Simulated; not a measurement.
A relaxation computed with an electronic-structure code, from input to last step.

```yaml
crystal:
  lattice:
    - [16.2, 0.0, 0.0]
    - [0.0, 16.5, 0.0]
    - [0.0, 0.0, 4.5483038583]
  atoms:
    - { symbol: B, position: [0.5391934113, 0.5384808038, 0.0] }
    - { symbol: P, position: [0.6093832857, 0.6073944987, 0.75] }
    - { symbol: B, position: [0.5391934113, 0.4006534142, 0.5] }
    - { symbol: B, position: [0.5391934113, 0.6763081935, 0.5] }
    - { symbol: P, position: [0.3286237882, 0.469567109, 0.25] }
    - { symbol: P, position: [0.6093832857, 0.469567109, 0.25] }
    - { symbol: B, position: [0.3988136626, 0.5384808038, 0.5] }
    - { symbol: B, position: [0.67957316, 0.5384808038, 0.5] }
    - { symbol: P, position: [0.469003537, 0.3317397194, 0.25] }
    - { symbol: P, position: [0.469003537, 0.6073944987, 0.25] }
    - { symbol: B, position: [0.3988136626, 0.4006534142, 0.0] }
    - { symbol: P, position: [0.469003537, 0.469567109, 0.75] }
    - { symbol: H, position: [0.6599905315, 0.6570816127, 0.9302512338] }
    - { symbol: H, position: [0.5816037089, 0.359014213, 0.6510556114] }
    - { symbol: H, position: [0.5816037089, 0.7179473947, 0.3489443886] }
    - { symbol: H, position: [0.4967831138, 0.7179473947, 0.6510556114] }
    - { symbol: H, position: [0.2780165424, 0.5192542231, 0.0697487662] }
    - { symbol: H, position: [0.2780165424, 0.4198799949, 0.4302512338] }
    - { symbol: H, position: [0.6599905315, 0.4198799949, 0.0697487662] }
    - { symbol: H, position: [0.356403365, 0.5801200051, 0.6510556114] }
    - { symbol: H, position: [0.7219834576, 0.5801200051, 0.3489443886] }
    - { symbol: H, position: [0.7219834576, 0.4968416026, 0.6510556114] }
    - { symbol: H, position: [0.5196107828, 0.2820526053, 0.0697487662] }
    - { symbol: H, position: [0.4183962911, 0.2820526053, 0.4302512338] }
    - { symbol: H, position: [0.4183962911, 0.6570816127, 0.0697487662] }
    - { symbol: H, position: [0.356403365, 0.359014213, 0.8489443886] }
basis:
  ecutwfc: 420
kpoints:
  mp_grid: { grid: [1, 1, 7] }
hamiltonian:
  xc: pbe
scf:
  occupations: { method: gaussian, width: 0.05 }
output:
  forces: true
  stress: true
  eigenvalues: true
  populations: true
  write_density: true
  write_potential: true
  elf: true
  volumetric_format: npy
relax:
  adjacent_minimum: "off"
  f_tol: 0.02
  max_steps: 45
  cell: { fix: [a, b, alpha, beta, gamma], stress_tol: 0.03 }
```

```bash
dft run input.yaml --threads 4 --pin off --max-ram 11264MiB --backend cpu --events-out ev --progress --plain --runs-dir out
```

Computed with an electronic-structure code, DFT PBE, scalar-relativistic, plane waves, PAW.

Of 7 frames 7 are shown, positions in Å and forces in eV/Å; the SCF threshold varies from step to step. Steps run on the plane waves of an earlier cell, with a Pulay correction in the pressure. The basis is chosen afresh for the last frame, the zero of the energies, and at times for earlier ones too; energy and pressure can step there, also at an unchanged geometry. Where two frames share a geometry here, they differ by under 2 meV/atom and 0.3 GPa.

```xyz
26
Lattice="16.2000 0.0000 0.0000 0.0000 16.5000 0.0000 0.0000 0.0000 4.5483" Properties=species:S:1:pos:R:3:forces:R:3 pbc="T T T" step=1 free_energy_over_end_meV_per_atom=15.73 pressure_GPa=-0.05
B     8.7349    8.8849    0.0000    0.1498    0.1493   -0.2448
P     9.8720   10.0220    3.4112   -0.4432   -0.4423   -1.0570
B     8.7349    6.6108    2.2742   -0.1435   -0.2583   -0.3793
B     8.7349   11.1591    2.2742   -0.0328   -0.1502    0.2657
P     5.3237    7.7479    1.1371    1.3843    0.1139    0.2840
P     9.8720    7.7479    1.1371   -0.3369    0.7231    0.7582
B     6.4608    8.8849    2.2742   -0.2582   -0.1439   -0.3794
B    11.0091    8.8849    2.2742   -0.1501   -0.0328    0.2658
P     7.5979    5.4737    1.1371    0.1130    1.3863    0.2836
P     7.5979   10.0220    1.1371    0.7223   -0.3358    0.7585
B     6.4608    6.6108    0.0000   -0.1072   -0.1072    0.0620
P     7.5979    7.7479    3.4112    0.1652    0.1657   -0.3061
H    10.6918   10.8418    4.2311   -0.0953   -0.0955   -0.0316
H     9.4220    5.9237    2.9612    0.2737   -0.3319    0.2368
H     9.4220   11.8461    1.5871    0.3236    0.1427   -0.3789
H     8.0479   11.8461    2.9612   -0.4682    0.2258    0.2790
H     4.5039    8.5677    0.3172   -0.2435   -0.2942    0.1427
H     4.5039    6.9280    1.9569   -0.3422    0.1449   -0.2690
H    10.6918    6.9280    0.3172   -0.1060    0.0228   -0.0093
H     5.7737    9.5720    2.9612   -0.3313    0.2733    0.2364
H    11.6961    9.5720    1.5871    0.1430    0.3236   -0.3791
H    11.6961    8.1979    2.9612    0.2266   -0.4689    0.2795
H     8.4177    4.6539    0.3172   -0.2940   -0.2440    0.1426
H     6.7780    4.6539    1.9569    0.1449   -0.3427   -0.2687
H     6.7780   10.8418    0.3172    0.0231   -0.1062   -0.0092
H     5.7737    5.9237    3.8613   -0.3173   -0.3175   -0.2825
26
Lattice="16.2000 0.0000 0.0000 0.0000 16.5000 0.0000 0.0000 0.0000 4.5930" Properties=species:S:1:pos:R:3:forces:R:3 pbc="T T T" step=2 free_energy_over_end_meV_per_atom=4.65 pressure_GPa=-0.03
B     8.7446    8.8946   -0.0071    0.0142    0.0143    0.2675
P     9.8351    9.9850    3.3611    0.3953    0.3953    0.4884
B     8.7555    6.6013    2.3254   -0.2482    0.1892   -0.3282
B     8.7226   11.2327    2.3327    0.0599   -0.4228   -0.0844
P     5.4171    7.7394    1.1389   -0.1008    0.0729   -0.1369
P     9.8415    7.8257    1.2359    0.4801   -0.3321   -0.4321
B     6.4513    8.9055    2.3253    0.1893   -0.2477   -0.3279
B    11.0829    8.8724    2.3328   -0.4231    0.0599   -0.0845
P     7.5891    5.5674    1.1390    0.0730   -0.1011   -0.1367
P     7.6758    9.9915    1.2359   -0.3319    0.4801   -0.4321
B     6.4441    6.5943   -0.0796    0.1730    0.1729    0.5416
P     7.6119    7.7620    3.4309   -0.2428   -0.2429    0.4079
H    10.6388   10.7886    4.2070    0.0161    0.0162    0.1022
H     9.4436    5.8720    2.9934    0.0175   -0.0440   -0.0006
H     9.4198   11.8976    1.6084    0.0963   -0.0254   -0.0883
H     7.9771   11.8949    3.0142   -0.0545   -0.1141    0.1049
H     4.5113    8.4879    0.3397    0.0251    0.0314    0.0934
H     4.4799    6.9432    1.8620    0.0819    0.0684   -0.0500
H    10.6240    6.9937    0.3940    0.0227   -0.1054   -0.0130
H     5.7221    9.5937    2.9933   -0.0439    0.0177   -0.0004
H    11.7478    9.5695    1.6085   -0.0253    0.0964   -0.0883
H    11.7451    8.1268    3.0143   -0.1143   -0.0546    0.1048
H     8.3376    4.6615    0.3398    0.0313    0.0251    0.0932
H     6.7931    4.6301    1.8621    0.0683    0.0820   -0.0500
H     6.8438   10.7741    0.3939   -0.1052    0.0228   -0.0129
H     5.7380    5.8881    3.8382   -0.0540   -0.0541    0.0625
26
Lattice="16.2000 0.0000 0.0000 0.0000 16.5000 0.0000 0.0000 0.0000 4.5928" Properties=species:S:1:pos:R:3:forces:R:3 pbc="T T T" step=3 free_energy_over_end_meV_per_atom=0.48 pressure_GPa=-0.04
B     8.7460    8.8960   -0.0028    0.0200    0.0200    0.0415
P     9.8514   10.0013    3.3950   -0.0112   -0.0112   -0.0657
B     8.7527    6.6153    2.3084   -0.1239   -0.0162   -0.1714
B     8.7289   11.2005    2.3257    0.0164   -0.1367    0.0026
P     5.4089    7.7553    1.1369    0.1394    0.0434    0.0220
P     9.8600    7.8046    1.2022    0.0361    0.0458    0.0336
B     6.4653    8.9028    2.3083   -0.0161   -0.1237   -0.1713
B    11.0506    8.8786    2.3258   -0.1366    0.0163    0.0025
P     7.6050    5.5591    1.1369    0.0433    0.1395    0.0221
P     7.6547   10.0101    1.2022    0.0458    0.0363    0.0337
B     6.4524    6.6027   -0.0480    0.0114    0.0113    0.1878
P     7.6087    7.7588    3.4398   -0.0473   -0.0473    0.0277
H    10.6506   10.8004    4.2515    0.0008    0.0008   -0.0112
H     9.4421    5.8830    2.9736    0.0363   -0.0460    0.0206
H     9.4324   11.8648    1.6037    0.0450    0.0370   -0.0297
H     7.9798   11.8481    3.0188   -0.0435    0.0098    0.0305
H     4.5065    8.5173    0.3525    0.0166    0.0127   -0.0054
H     4.4765    6.9694    1.8652   -0.0064   -0.0102    0.0008
H    10.6419    6.9586    0.3714    0.0014   -0.0020    0.0115
H     5.7332    9.5923    2.9736   -0.0460    0.0363    0.0206
H    11.7150    9.5821    1.6038    0.0371    0.0450   -0.0297
H    11.6982    8.1294    3.0188    0.0098   -0.0436    0.0305
H     8.3670    4.6567    0.3525    0.0127    0.0166   -0.0054
H     6.8191    4.6267    1.8652   -0.0103   -0.0064    0.0008
H     6.8088   10.7921    0.3713   -0.0020    0.0014    0.0115
H     5.7375    5.8876    3.8859   -0.0290   -0.0290   -0.0104
26
Lattice="16.2000 0.0000 0.0000 0.0000 16.5000 0.0000 0.0000 0.0000 4.6024" Properties=species:S:1:pos:R:3:forces:R:3 pbc="T T T" step=4 free_energy_over_end_meV_per_atom=0.24 pressure_GPa=-0.02
B     8.7451    8.8950   -0.0024    0.0143    0.0143    0.0011
P     9.8484    9.9982    3.4009   -0.0153   -0.0153   -0.0333
B     8.7489    6.6182    2.3079   -0.0558   -0.0271   -0.0575
B     8.7291   11.1937    2.3309    0.0042   -0.0541    0.0061
P     5.4160    7.7581    1.1394    0.0639    0.0239    0.0061
P     9.8588    7.8070    1.2046    0.0080    0.0371    0.0212
B     6.4683    8.8990    2.3078   -0.0270   -0.0557   -0.0574
B    11.0438    8.8788    2.3310   -0.0541    0.0040    0.0061
P     7.6078    5.5662    1.1394    0.0238    0.0640    0.0061
P     7.6571   10.0088    1.2046    0.0372    0.0081    0.0213
B     6.4529    6.6032   -0.0397   -0.0121   -0.0121    0.0717
P     7.6058    7.7559    3.4490   -0.0121   -0.0121   -0.0005
H    10.6493   10.7991    4.2540    0.0026    0.0026   -0.0083
H     9.4407    5.8800    2.9680    0.0180   -0.0134    0.0068
H     9.4363   11.8628    1.6129    0.0077    0.0155    0.0005
H     7.9732   11.8349    3.0258   -0.0137    0.0088    0.0016
H     4.5209    8.5261    0.3524    0.0095    0.0068   -0.0055
H     4.4783    6.9742    1.8637   -0.0052   -0.0012    0.0016
H    10.6429    6.9582    0.3788   -0.0001   -0.0018    0.0066
H     5.7302    9.5910    2.9680   -0.0134    0.0180    0.0068
H    11.7131    9.5859    1.6130    0.0156    0.0076    0.0005
H    11.6849    8.1227    3.0258    0.0088   -0.0137    0.0016
H     8.3756    4.6711    0.3525    0.0068    0.0094   -0.0055
H     6.8239    4.6286    1.8638   -0.0012   -0.0052    0.0016
H     6.8085   10.7931    0.3788   -0.0018   -0.0001    0.0066
H     5.7337    5.8838    3.9104   -0.0083   -0.0082   -0.0057
26
Lattice="16.2000 0.0000 0.0000 0.0000 16.5000 0.0000 0.0000 0.0000 4.6131" Properties=species:S:1:pos:R:3:forces:R:3 pbc="T T T" step=5 free_energy_over_end_meV_per_atom=0.23 pressure_GPa=-0.01
B     8.7424    8.8923    0.0004    0.0216    0.0217   -0.0020
P     9.8437    9.9931    3.4116    0.0121    0.0123    0.0021
B     8.7428    6.6162    2.3117    0.0568    0.0222    0.0127
B     8.7265   11.1866    2.3428   -0.0050    0.0251    0.0092
P     5.4211    7.7627    1.1395   -0.0192   -0.0191   -0.0503
P     9.8563    7.8091    1.2125   -0.0298    0.0192   -0.0401
B     6.4664    8.8933    2.3116    0.0221    0.0567    0.0127
B    11.0368    8.8755    2.3428    0.0251   -0.0047    0.0094
P     7.6117    5.5714    1.1396   -0.0188   -0.0193   -0.0502
P     7.6596   10.0065    1.2125    0.0190   -0.0300   -0.0401
B     6.4491    6.5998   -0.0334    0.0213    0.0213    0.0063
P     7.6025    7.7527    3.4589   -0.0251   -0.0252    0.0302
H    10.6525   10.8017    4.2501   -0.0111   -0.0113    0.0207
H     9.4480    5.8775    2.9610   -0.0316    0.0088    0.0048
H     9.4356   11.8755    1.6419   -0.0240   -0.0376   -0.0033
H     7.9550   11.8178    3.0319    0.0131   -0.0034    0.0146
H     4.5480    8.5390    0.3365   -0.0074    0.0148    0.0113
H     4.4648    6.9876    1.8497   -0.0018    0.0099    0.0081
H    10.6456    6.9598    0.3923   -0.0062   -0.0077    0.0001
H     5.7280    9.5987    2.9610    0.0089   -0.0314    0.0048
H    11.7261    9.5844    1.6421   -0.0376   -0.0243   -0.0035
H    11.6678    8.1037    3.0320   -0.0033    0.0128    0.0145
H     8.3878    4.6981    0.3366    0.0146   -0.0074    0.0113
H     6.8365    4.6154    1.8498    0.0097   -0.0018    0.0080
H     6.8106   10.7961    0.3923   -0.0075   -0.0062    0.0001
H     5.7283    5.8790    3.9288    0.0043    0.0044    0.0087
26
Lattice="16.2000 0.0000 0.0000 0.0000 16.5000 0.0000 0.0000 0.0000 4.6169" Properties=species:S:1:pos:R:3:forces:R:3 pbc="T T T" step=6 free_energy_over_end_meV_per_atom=0.18 pressure_GPa=0.00
B     8.7438    8.8935   -0.0017   -0.0111   -0.0111   -0.0085
P     9.8445    9.9938    3.4146    0.0054    0.0052    0.0052
B     8.7428    6.6187    2.3123   -0.0017    0.0041   -0.0037
B     8.7256   11.1857    2.3463   -0.0011   -0.0060   -0.0019
P     5.4209    7.7648    1.1363    0.0007    0.0073    0.0081
P     9.8542    7.8110    1.2124    0.0015   -0.0054    0.0022
B     6.4689    8.8935    2.3122    0.0041   -0.0016   -0.0036
B    11.0361    8.8743    2.3463   -0.0060   -0.0012   -0.0017
P     7.6136    5.5713    1.1364    0.0071    0.0007    0.0081
P     7.6616   10.0044    1.2124   -0.0053    0.0017    0.0022
B     6.4502    6.6011   -0.0346   -0.0071   -0.0070    0.0012
P     7.6011    7.7514    3.4617    0.0193    0.0194   -0.0030
H    10.6478   10.7968    4.2642   -0.0024   -0.0025   -0.0066
H     9.4424    5.8796    2.9648    0.0016   -0.0068    0.0035
H     9.4315   11.8673    1.6379    0.0039    0.0019   -0.0029
H     7.9585   11.8179    3.0384   -0.0017    0.0032    0.0026
H     4.5495    8.5484    0.3382    0.0014    0.0026   -0.0010
H     4.4614    6.9955    1.8482   -0.0010   -0.0024    0.0006
H    10.6434    6.9583    0.3955   -0.0026   -0.0012   -0.0016
H     5.7302    9.5934    2.9648   -0.0067    0.0016    0.0035
H    11.7181    9.5798    1.6381    0.0019    0.0039   -0.0029
H    11.6679    8.1068    3.0385    0.0032   -0.0017    0.0026
H     8.3967    4.6995    0.3383    0.0025    0.0014   -0.0010
H     6.8440    4.6121    1.8483   -0.0025   -0.0010    0.0006
H     6.8094   10.7940    0.3955   -0.0012   -0.0026   -0.0016
H     5.7296    5.8805    3.9319   -0.0024   -0.0024   -0.0006
26
Lattice="16.2000 0.0000 0.0000 0.0000 16.5000 0.0000 0.0000 0.0000 4.6169" Properties=species:S:1:pos:R:3:forces:R:3 pbc="T T T" step=7 free_energy_over_end_meV_per_atom=0.00 pressure_GPa=0.00
B     8.7438    8.8935   -0.0017   -0.0111   -0.0111   -0.0085
P     9.8445    9.9938    3.4146    0.0055    0.0052    0.0054
B     8.7428    6.6187    2.3123   -0.0016    0.0041   -0.0034
B     8.7256   11.1857    2.3463   -0.0011   -0.0058   -0.0019
P     5.4209    7.7648    1.1363    0.0004    0.0073    0.0081
P     9.8542    7.8110    1.2124    0.0016   -0.0055    0.0021
B     6.4689    8.8935    2.3122    0.0041   -0.0016   -0.0034
B    11.0361    8.8743    2.3463   -0.0057   -0.0012   -0.0017
P     7.6136    5.5713    1.1364    0.0071    0.0005    0.0080
P     7.6616   10.0044    1.2124   -0.0054    0.0017    0.0021
B     6.4502    6.6011   -0.0346   -0.0072   -0.0071    0.0009
P     7.6011    7.7514    3.4617    0.0193    0.0194   -0.0030
H    10.6478   10.7968    4.2642   -0.0026   -0.0026   -0.0068
H     9.4424    5.8796    2.9648    0.0015   -0.0067    0.0032
H     9.4315   11.8673    1.6379    0.0038    0.0018   -0.0027
H     7.9585   11.8179    3.0384   -0.0016    0.0031    0.0024
H     4.5495    8.5484    0.3382    0.0016    0.0025   -0.0009
H     4.4614    6.9955    1.8482   -0.0009   -0.0023    0.0005
H    10.6434    6.9583    0.3955   -0.0028   -0.0011   -0.0014
H     5.7302    9.5934    2.9648   -0.0066    0.0014    0.0032
H    11.7181    9.5798    1.6381    0.0018    0.0038   -0.0027
H    11.6679    8.1068    3.0385    0.0030   -0.0016    0.0023
H     8.3967    4.6995    0.3383    0.0024    0.0015   -0.0009
H     6.8440    4.6121    1.8483   -0.0023   -0.0009    0.0005
H     6.8094   10.7940    0.3955   -0.0011   -0.0027   -0.0014
H     5.7296    5.8805    3.9319   -0.0022   -0.0022   -0.0002
```

Time: 85 s on 4 threads of Arm Neoverse V2, on a shared host, peak memory 1.7 GiB.